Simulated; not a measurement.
Input:

Input:
```yaml
crystal:
  lattice:
    - [5.5367243198, 0.0, 0.0]
    - [0.0, 3.0600112166, 0.0]
    - [0.0, 0.0, 6.3717105745]
  atoms:
    - { symbol: Si, position: [0.1849820214, 0.25, 0.4440852782] }
    - { symbol: Si, position: [0.8150179786, 0.75, 0.5559147218] }
    - { symbol: Si, position: [0.3150179786, 0.75, 0.9440852782] }
    - { symbol: Si, position: [0.6849820214, 0.25, 0.0559147218] }
    - { symbol: Rh, position: [0.0032819346, 0.25, 0.7980777087] }
    - { symbol: Rh, position: [0.9967180654, 0.75, 0.2019222913] }
    - { symbol: Rh, position: [0.4967180654, 0.75, 0.2980777087] }
    - { symbol: Rh, position: [0.5032819346, 0.25, 0.7019222913] }
kpoints:
  mp_grid: { grid: [8, 13, 7] }
basis: { xc_grid: 2 }
hamiltonian:
  xc: pbesol
  pseudopotentials: { paw: { folder: ./paw }, kind: paw }
scf:
  occupations: { method: gaussian, width: 0.05 }
relax:
  f_tol: 0.002
  max_steps: 60
  cell: { stress_tol: 0.015 }
output: { eigenvalues: true }
```

Output (shortened):

```
Pseudopotential: Si, paw, valence charge 4
Pseudopotential: Rh, paw, valence charge 17
Functional definition: PBEsol
Crystal: 8 atoms, lattice volume = 107.952 Å³
Basis set: ecut = 420 eV, 2093 PW (Γ), exchange–correlation on 80×48×90 points (8 copies of the dense FFT grid, shifted against one another)
Bands: 51, of which v1, the nominal top of the filled ones, is band 42 counted from 1 (41 counted from 0)
Symmetry: 8 space group operations
Space group: Pnma (ITA 62), of the structure as read, at distance tolerance 4.8e-5 Å
k-points: 140 of 728
SCF 1 converged in 8 iterations: F = -27848.234501 eV  dr2 = 5.16e-9
relax step   1: F+E_penalty+E_count = -27848.23450078 eV  Δ(F+E_penalty+E_count) = +0.000e0 eV  max|allowed force component| = 8.256e-3 eV/Å  Δτ_max = 0.0000 Å  P = -0.005 GPa  Ω = 107.952 Å³  (8 SCF iters, dr2 threshold 1.00e-7 eV, accepted)
Crystal: 8 atoms, lattice volume = 107.971 Å³
the search or the solves at the SCF's close seem to have found levels that the self-consistency loop had missed (the run counts 2) …
SCF 2 converged in 6 iterations: F = -27848.234525 eV  dr2 = 5.06e-12
relax step   2: F+E_penalty+E_count = -27848.23452519 eV  Δ(F+E_penalty+E_count) = -2.441e-5 eV  max|allowed force component| = 4.237e-3 eV/Å  Δτ_max = 0.0007 Å  P = -0.005 GPa  Ω = 107.971 Å³  energy of the carried Pulay correction = -7.393e-6 eV  (6 SCF …
Crystal: 8 atoms, lattice volume = 107.966 Å³
SCF 3 converged in 6 iterations: F = -27848.234534 eV  dr2 = 3.23e-12
relax step   3: F+E_penalty+E_count = -27848.23453424 eV  Δ(F+E_penalty+E_count) = -9.046e-6 eV  max|allowed force component| = 1.309e-3 eV/Å  Δτ_max = 0.0004 Å  P = +0.009 GPa  Ω = 107.966 Å³  energy of the carried Pulay correction = -5.649e-6 eV  (6 SCF …
Crystal: 8 atoms, lattice volume = 107.975 Å³
SCF 4 converged in 6 iterations: F = -27848.234531 eV  dr2 = 8.56e-13
relax step   4: F+E_penalty+E_count = -27848.23453127 eV  Δ(F+E_penalty+E_count) = +2.971e-6 eV  max|allowed force component| = 4.947e-4 eV/Å  Δτ_max = 0.0002 Å  P = -0.012 GPa  Ω = 107.975 Å³  energy of the carried Pulay correction = -9.379e-6 eV  (6 SCF …
Crystal: 8 atoms, lattice volume = 107.975 Å³
SCF 5 converged in 8 iterations: F = -27848.234538 eV  dr2 = 1.07e-15
relax step   5: F+E_penalty+E_count = -27848.23453754 eV  Δ(F+E_penalty+E_count) = -6.270e-6 eV  max|allowed force component| = 4.914e-4 eV/Å  Δτ_max = 0.0000 Å  P = -0.012 GPa  Ω = 107.975 Å³  stress off target by 1.56e-2 GPa  SCF on the basis re-selected at …
Crystal: 8 atoms, lattice volume = 107.968 Å³
SCF 6 converged in 8 iterations: F = -27848.234541 eV  dr2 = 8.87e-16
relax step   6: F+E_penalty+E_count = -27848.23454077 eV  Δ(F+E_penalty+E_count) = -3.230e-6 eV  max|allowed force component| = 1.873e-4 eV/Å  Δτ_max = 0.0001 Å  P = +0.003 GPa  Ω = 107.968 Å³  energy of the carried Pulay correction = +2.803e-6 eV  (8 SCF …
Crystal: 8 atoms, lattice volume = 107.968 Å³
SCF 7 converged in 9 iterations: F = -27848.234537 eV  dr2 = 2.44e-15
relax step   7: F+E_penalty+E_count = -27848.23453708 eV  Δ(F+E_penalty+E_count) = +3.685e-6 eV  max|allowed force component| = 1.872e-4 eV/Å  Δτ_max = 0.0000 Å  P = +0.003 GPa  Ω = 107.968 Å³  stress off target by 4.09e-3 GPa  SCF on the basis re-selected at …
SCF converged after 9 iterations
Stability not checked: this state was not tested for a lower state beside it, because too few of the mixer's solves of this state at the end of the SCF gave a …
Free energy (F): -27848.234537 eV
Harris-Foulkes:  -27848.234537 eV  (|F-HF|=7.28e-12)
Internal energy: -27848.232498 eV  (E = F + TS)
E sigma→0 (E₀):  -27848.233517 eV
Entropy (-TS):   -0.002039 eV (-0.255 meV/atom)
Fermi energy:    16.913892 eV
--- Per-component energies (eV) ---
  E_band       = -549.736373
  E_kinetic    = 2333.709140
  E_local      = -8312.167627  (includes V_loc(G=0)·N_el)
  E_nonlocal   = 1288.643280
  E_hartree    = 3261.262967
  E_xc         = -1036.788678
  E_vxc        = -1215.995791  (∫ρ·V_xc dr)
  E_paw        = -16152.817154  (= ΣΔE_a)
  E_vpaw       = -1166.452159  (= ΣTr[D̂ρ^β])
  E_aug_tail   = 0.000845  (compensation charges beyond the density's cutoff)
  E_ewald      = -9231.306315
  E_core_change = 1.231045  (= ΣΔE_core)
  E_smearing   = -0.002039  (= −TS)
  E_closure    =  0.000000  (closes the sum)
  Σ components = -27848.234537   (vs F -27848.234537, Δ=0.00e0)
--- Forces (eV/Å), atoms counted from 1 ---
  atom   1  Si    -0.00016613     0.00000000    -0.00011706
  atom   2  Si     0.00016613     0.00000000     0.00011706
  atom   3  Si     0.00016613     0.00000000    -0.00011706
  atom   4  Si    -0.00016613     0.00000000     0.00011706
  atom   5  Rh     0.00018716     0.00000000     0.00007871
  atom   6  Rh    -0.00018716     0.00000000    -0.00007871
  atom   7  Rh    -0.00018716     0.00000000     0.00007871
  atom   8  Rh     0.00018716     0.00000000    -0.00007871
  max |Σ_I F_I| component: 0.00e0 eV/Å
--- Stress (GPa, compression-positive) ---
        0.004088       0.000000       0.000000
        0.000000       0.002085       0.000000
        0.000000       0.000000       0.001618
  P = ⅓ Tr σ = 0.0026 GPa (0.026 kbar)
--- Band table (eV; the first three rows and the last of 140) ---
  k-point 0: bands = ["-61.7780", "-61.7685", "-61.7577", "-61.7483", "-29.9215", "-29.9114", "-29.8043", "-29.8018", "-29.7250", "-29.7067", "-29.6604", "-29.6561", "-29.5920", "-29.5689", "-29.5658", "-29.5430", "4.5895", "6.6870", "8.0631", "9.3090", …
  k-point 1: bands = ["-61.7776", "-61.7693", "-61.7569", "-61.7486", "-29.9210", "-29.9118", "-29.8037", "-29.8015", "-29.7244", "-29.7080", "-29.6603", "-29.6565", "-29.5914", "-29.5729", "-29.5619", "-29.5436", "4.6636", "6.5221", "8.1514", "9.2448", …
  k-point 2: bands = ["-61.7767", "-61.7711", "-61.7551", "-61.7496", "-29.9195", "-29.9131", "-29.8024", "-29.8009", "-29.7226", "-29.7114", "-29.6599", "-29.6574", "-29.5895", "-29.5779", "-29.5569", "-29.5455", "4.8808", "6.1279", "8.3557", "9.0758", …
  k-point 139: bands = ["-61.7570", "-61.7570", "-61.7558", "-61.7558", "-29.8137", "-29.8137", "-29.8114", "-29.8114", "-29.7314", "-29.7314", "-29.7267", "-29.7267", "-29.6572", "-29.6572", "-29.6567", "-29.6567", "8.1990", "8.1990", "8.7385", "8.7385", …
--- Relaxed structure (5 steps of the walk, 5 accepted, 2 SCFs on fresh bases) ---
  F+E_penalty+E_count = -27848.23453708 eV   max|allowed force component| = 1.872e-4 eV/Å   (the final SCF, on the basis selected at the relaxed cell)
  cell:  # Å, volume = 107.9676 Å³
    - [5.5360924737188, 0.0, 0.0]
    - [0.0, 3.0612857290864723, 0.0]
    - [0.0, 0.0, 6.3706854224737635]
  atoms:
    - { symbol: Si, position: [0.1850539446865426, 0.24999999999999997, 0.44392060662935995] }
    - { symbol: Si, position: [0.8149460553134573, 0.7499999999999999, 0.55607939337064] }
    - { symbol: Si, position: [0.3149460553134574, 0.7499999999999999, 0.9439206066293598] }
    - { symbol: Si, position: [0.6850539446865426, 0.24999999999999997, 0.056079393370640024] }
    - { symbol: Rh, position: [0.0031256377783251445, 0.24999999999999997, 0.7980726700261006] }
    - { symbol: Rh, position: [0.9968743622216747, 0.7499999999999999, 0.2019273299738995] }
    - { symbol: Rh, position: [0.49687436222167486, 0.7499999999999999, 0.29807267002610044] }
    - { symbol: Rh, position: [0.5031256377783251, 0.24999999999999997, 0.7019273299738993] }
```

Cost: very roughly 100 core-seconds on shared cores.

The workflow started from a Materials Project entry (that database holds measured and hypothetical structures alike); the Crystallography Open Database copy checked does not list it. COD files the formula under space group No. 14. Its standing as an ambient phase is unchecked. Symmetry was held in the PBEsol relaxation; whether a distortion lowers the energy is not shown. No spin polarisation was allowed. Spin–orbit coupling is left out wherever it is not named.

Potentials: the earlier of the program's two PAW sets. The files were generated under PBE; for other functionals the program regenerates the frozen cores, and for LDA and PBEsol the local potential too.

The program is a plane-wave DFT code.
